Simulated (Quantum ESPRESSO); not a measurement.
# Si4Ge2AlN: input and log of a self-consistent run

Simulated, not a measurement. The program is pw.x of Quantum ESPRESSO 7.5 (plane-wave density functional theory). The cell is made up: 8 atoms on a zincblende/diamond lattice, with randomly drawn elements, strain and displacements, not relaxed. PseudoDojo standard norm-conserving files (v0.5 for PBE, v0.4.1 for LDA and PBEsol) set the functional; there is no spin polarisation, spin-orbit coupling or dispersion term, and the masses in the input are unused placeholders.

Input:

```
&control calculation='scf', pseudo_dir='./dojo.nc.sr.pbe.v0_5.standard.upf', outdir='./o', disk_io='medium', tprnfor=.true., tstress=.true. /
&system ibrav=0, nat=8, ntyp=4, nbnd=36, ecutwfc=84.00895049, nosym=.true., tot_charge=0,
 occupations='smearing', smearing='fd', degauss=0.0073498644
/
&electrons conv_thr=7.350e-09, electron_maxstep=60, /
ATOMIC_SPECIES
Al 1.0 Al.upf
Ge 1.0 Ge.upf
N 1.0 N.upf
Si 1.0 Si.upf
CELL_PARAMETERS angstrom
5.4007 0.0995 0.0028
0.0995 5.3994 -0.0056
0.0027 -0.0055 5.548
ATOMIC_POSITIONS angstrom
Si 0.0046 0.0117 0.0276
Ge 0.0879 2.7106 2.8439
Si 2.8211 0.0935 2.7554
Si 2.6607 2.61 0.0326
Al 1.4152 1.3558 1.3777
Ge 1.391 4.0749 4.1099
Si 4.1636 1.3972 4.1557
N 4.1772 4.1406 1.3979
K_POINTS automatic
6 6 6 1 1 1
```

The log is shortened where brackets say so; the opening notice, blank lines, dates and the lines on written files are dropped, and the path of the files is cut. It prints rydbergs, bohrs and kilobars, and counts compression as positive stress.

```
     Program PWSCF v.7.5
     Parallel version (MPI & OpenMP), running on       1 processor cores
     Number of MPI processes:                 1
     Threads/MPI process:                     1
     [start-up lines left out]
     bravais-lattice index     =            0
     lattice parameter (alat)  =      10.2076  a.u.
     unit-cell volume          =    1091.3915 (a.u.)^3
     number of atoms/cell      =            8
     number of atomic types    =            4
     number of electrons       =        52.00
     number of Kohn-Sham states=           36
     kinetic-energy cutoff     =      84.0090  Ry
     charge density cutoff     =     336.0358  Ry
     scf convergence threshold =      7.3E-09
     mixing beta               =       0.7000
     number of iterations used =            8  plain     mixing
     Exchange-correlation= PBE
                           (   1   4   3   4   0   0   0)
     [axes and pseudopotential details left out]
   Cartesian axes
     site n.     atom                  positions (alat units)
         1        Si     tau(   1) = (   0.0008516   0.0021660   0.0051096  )
         2        Ge     tau(   2) = (   0.0162729   0.5018127   0.5264905  )
         3        Si     tau(   3) = (   0.5222695   0.0173096   0.5101065  )
         4        Si     tau(   4) = (   0.4925747   0.4831886   0.0060352  )
         5        Al     tau(   5) = (   0.2619956   0.2509989   0.2550532  )
         6        Ge     tau(   6) = (   0.2575155   0.7543852   0.7608647  )
         7        Si     tau(   7) = (   0.7708062   0.2586633   0.7693437  )
         8        N      tau(   8) = (   0.7733240   0.7665482   0.2587929  )
     number of k points=   108  Fermi-Dirac smearing, width (Ry)=  0.0073
     Number of k-points >= 100: set verbosity='high' to print them.
     Dense  grid:   113553 G-vectors     FFT dimensions: (  60,  60,  64)
     Estimated max dynamical RAM per process >     147.62 MB
     Initial potential from superposition of free atoms
     starting charge      51.9934, renormalised to      52.0000
     Starting wfcs are   42 randomized atomic wfcs
     total cpu time spent up to now is       25.7 secs
     per-process dynamical memory:    90.3 Mb
     Self-consistent Calculation
     iteration #  1     ecut=    84.01 Ry     beta= 0.70
     Davidson diagonalization with overlap
     ethr =  1.00E-02,  avg # of iterations =  4.1
     Threshold (ethr) on eigenvalues was too large:
     Diagonalizing with lowered threshold
     Davidson diagonalization with overlap
     ethr =  9.16E-04,  avg # of iterations =  1.8
     total cpu time spent up to now is      150.5 secs
     total energy              =    -416.01608721 Ry
     estimated scf accuracy    <       0.48518112 Ry
     iteration #  2     ecut=    84.01 Ry     beta= 0.70
     Davidson diagonalization with overlap
     ethr =  9.33E-04,  avg # of iterations =  4.8
     total cpu time spent up to now is      217.1 secs
     total energy              =    -415.80561074 Ry
     estimated scf accuracy    <       2.56582103 Ry
     iteration #  3     ecut=    84.01 Ry     beta= 0.70
     Davidson diagonalization with overlap
     ethr =  9.33E-04,  avg # of iterations =  2.9
     total cpu time spent up to now is      272.1 secs
     total energy              =    -416.19247347 Ry
     estimated scf accuracy    <       0.08941361 Ry
     iteration #  4     ecut=    84.01 Ry     beta= 0.70
     Davidson diagonalization with overlap
     ethr =  1.72E-04,  avg # of iterations =  3.0
     total cpu time spent up to now is      323.7 secs
     total energy              =    -416.20705863 Ry
     estimated scf accuracy    <       0.00579433 Ry
     iteration #  5     ecut=    84.01 Ry     beta= 0.70
     Davidson diagonalization with overlap
     c_bands:  1 eigenvalues not converged
     c_bands:  1 eigenvalues not converged
     c_bands:  1 eigenvalues not converged
     c_bands:  1 eigenvalues not converged
     ethr =  1.11E-05,  avg # of iterations =  9.4
     total cpu time spent up to now is      398.9 secs
     total energy              =    -416.20813478 Ry
     estimated scf accuracy    <       0.00090096 Ry
     iteration #  6     ecut=    84.01 Ry     beta= 0.70
     Davidson diagonalization with overlap
     ethr =  1.73E-06,  avg # of iterations =  5.1
     total cpu time spent up to now is      460.9 secs
     total energy              =    -416.20835239 Ry
     estimated scf accuracy    <       0.00012389 Ry
     iteration #  7     ecut=    84.01 Ry     beta= 0.70
     Davidson diagonalization with overlap
     ethr =  2.38E-07,  avg # of iterations =  2.0
     total cpu time spent up to now is      515.2 secs
     total energy              =    -416.20837730 Ry
     estimated scf accuracy    <       0.00000577 Ry
     iteration #  8     ecut=    84.01 Ry     beta= 0.70
     Davidson diagonalization with overlap
     ethr =  1.11E-08,  avg # of iterations =  3.1
     total cpu time spent up to now is      571.1 secs
     total energy              =    -416.20837918 Ry
     estimated scf accuracy    <       0.00000064 Ry
     iteration #  9     ecut=    84.01 Ry     beta= 0.70
     Davidson diagonalization with overlap
     ethr =  1.24E-09,  avg # of iterations =  2.3
     total cpu time spent up to now is      626.3 secs
     total energy              =    -416.20837936 Ry
     estimated scf accuracy    <       0.00000011 Ry
     iteration # 10     ecut=    84.01 Ry     beta= 0.70
     Davidson diagonalization with overlap
     ethr =  2.06E-10,  avg # of iterations =  2.1
     total cpu time spent up to now is      680.6 secs
     total energy              =    -416.20837939 Ry
     estimated scf accuracy    <       0.00000001 Ry
     iteration # 11     ecut=    84.01 Ry     beta= 0.70
     Davidson diagonalization with overlap
     ethr =  2.50E-11,  avg # of iterations =  2.7
     total cpu time spent up to now is      742.4 secs
     End of self-consistent calculation
     [lines on levels left out]
!    total energy              =    -416.20837939 Ry
     estimated scf accuracy    <          2.2E-09 Ry
     smearing contrib. (-TS)   =      -0.00511290 Ry
     internal energy E=F+TS    =    -416.20326649 Ry
     The total energy is F=E-TS. E is the sum of the following terms:
     one-electron contribution =    -255.85340673 Ry
     hartree contribution      =     155.83451482 Ry
     xc contribution           =    -107.46779044 Ry
     ewald contribution        =    -208.71658414 Ry
     convergence has been achieved in  11 iterations
     Forces acting on atoms (cartesian axes, Ry/au):
     atom    1 type  4   force =    -0.04265356   -0.05438959    0.04886663
     atom    2 type  2   force =    -0.06171144    0.01146538   -0.08174035
     atom    3 type  4   force =     0.04335319   -0.07680190   -0.02657693
     atom    4 type  4   force =     0.08670215    0.08395729   -0.04485693
     atom    5 type  1   force =    -0.03947868   -0.03099038    0.03339043
     atom    6 type  2   force =     0.06728459    0.03871223    0.03848239
     atom    7 type  4   force =    -0.04276743    0.00585109    0.02097338
     atom    8 type  3   force =    -0.01072882    0.02219589    0.01146138
     Total force =     0.238814     Total SCF correction =     0.000247
     Computing stress (Cartesian axis) and pressure
          total   stress  (Ry/bohr**3)                   (kbar)     P=        5.65
   0.00006643   0.00004868   0.00010218            9.77        7.16       15.03
   0.00004868   0.00004327   0.00000186            7.16        6.37        0.27
   0.00010218   0.00000186   0.00000558           15.03        0.27        0.82
     init_run     :     23.95s CPU     25.59s WALL (       1 calls)
     electrons    :    684.58s CPU    716.77s WALL (       1 calls)
     forces       :     11.88s CPU     11.98s WALL (       1 calls)
     stress       :     42.26s CPU     42.38s WALL (       1 calls)
     [timing details left out]
     PWSCF        :  12m42.94s CPU  13m17.32s WALL
     JOB DONE.
```

In other units: free energy -5662.803 eV for the cell, pressure 0.57 GPa, largest force component 2.229 eV/Å. A rerun of the same cell at another strain at 1437 eV and a 8 x 8 x 8 mesh moved values by no more than 0.004 eV in energy, 0.02 GPa in stress and 0.015 eV/Å in force.